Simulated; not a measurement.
**Na4NbAlSi3O12: Quadrupolar parameters**

The cell is a computed structure from the Materials Project (it need not be an observed phase).

```cif
data_Na4NbAlSi3O12
_symmetry_space_group_name_H-M 'R3c:H'
_symmetry_Int_Tables_number 161
_cell_length_a 9.0188
_cell_length_b 9.0188
_cell_length_c 21.9558
_cell_angle_alpha 90.000
_cell_angle_beta 90.000
_cell_angle_gamma 120.000
loop_
_atom_site_label
_atom_site_type_symbol
_atom_site_symmetry_multiplicity
_atom_site_Wyckoff_symbol
_atom_site_fract_x
_atom_site_fract_y
_atom_site_fract_z
Na1 Na 18 b 0.3019 0.3431 0.5803
Na7 Na 6 a 0.0000 0.0000 0.4944
Al Al 6 a 0.0000 0.0000 0.3533
Nb Nb 6 a 0.0000 0.0000 0.6457
Si Si 18 b 0.9596 0.3408 0.5863
O19 O 18 b 0.1987 0.0339 0.3112
O25 O 18 b 0.8001 0.9678 0.6918
O31 O 18 b 0.0247 0.8406 0.4116
O37 O 18 b 0.9745 0.1637 0.5877
```

One atom of each set is listed; the run and its k-mesh use a cell of 42 atoms with edges of 8.98, 8.98, 8.98 Å.

All values are calculated (DFT, r2SCAN, plane waves and PAW, scalar-relativistic, 500 eV cutoff, Γ-centred 3×3×3 k-points, Fermi–Dirac smearing 0.02 eV), not measured.

C_Q = eQV_zz/h, which is 24.18 MHz for Q = 1 b and V_zz = 10²¹ V/m²; η = (V_xx − V_yy)/V_zz.

²³Na: I = 3/2, Q = 104.0 mb; ²⁷Al: I = 5/2, Q = 146.6 mb; ⁹³Nb: I = 9/2, Q = -320.0 mb; ¹⁷O: I = 5/2, Q = -25.58 mb. Q values from Pyykkö, Mol. Phys. 116, 1328 (2018).

Problem. Which values are expected at the nuclei?

Solution. 

```tsv
site	atoms	first shell	V_zz (10²¹ V/m²)	η	C_Q (MHz)
Na1	6	8 O at 2.37–2.95 Å; also 3 Si at 2.93–3.15 Å, 1 O at 3.33 Å	-1.26	0.40	-3.17
Na7	2	6 O at 2.40–2.60 Å	-1.25	0.00	-3.15
Al	2	6 O at 1.90–2.02 Å	0.61	0.00	2.17
Nb	2	6 O at 1.96–2.05 Å	2.62	0.00	-20.3
Si	6	4 O at 1.62–1.67 Å	2.77	0.80	–
O19	6	1 Si at 1.62 Å, 1 Al at 1.90 Å, angle 152°; also 2 Na at 2.52–2.95 Å	6.90	0.14	-4.27
O25	6	1 Si at 1.67 Å, 1 Nb at 1.96 Å, angle 151°; also 3 Na at 2.75–3.33 Å	5.14	0.17	-3.18
O31	6	1 Si at 1.63 Å, 1 Al at 2.02 Å, angle 147°; also 3 Na at 2.37–2.48 Å	6.75	0.30	-4.17
O37	6	1 Si at 1.67 Å, 1 Nb at 2.05 Å, angle 142°; also 3 Na at 2.52–2.60 Å	5.67	0.07	-3.51
```

An axis of threefold or higher order runs through Na7, Al and Nb, so V_zz lies along it and η is zero. At O25, O31 and O37 V_zz points along the shorter of its two bonds, to Si (within 8°) in each case. At O19 V_zz runs parallel to the line that joins its two neighbours (within 5°).

Si has no stable isotope with a ground-state quadrupole moment in the table, so no C_Q is given.

At this cell the r2SCAN pressure is -7 GPa, so with r2SCAN the cell would shrink if it were relaxed. The entry's cell may itself be off. The largest force is 0.5 eV/Å, so the atoms aren't at the calculated equilibrium and relaxing them would move these values. Without spin–orbit coupling (the program notes it for Nb) the gradients can shift by some per cent, and by up to a factor of two, as the program warns. With these PAW files V_zz is typically within 2 to 3 % of all-electron values, but misses above 10 % occur on Al.

A run of the calculation behind this (42 atoms in its input) needed 2.2 min of wall time on one thread of Intel Xeon Platinum 8488C (Sapphire Rapids). Command: `dft run input.yaml --threads 1 --pin off --max-ram 2560MiB --backend cpu --events-out ev --progress --plain --runs-dir out`. The host was shared, and the program was a development build.
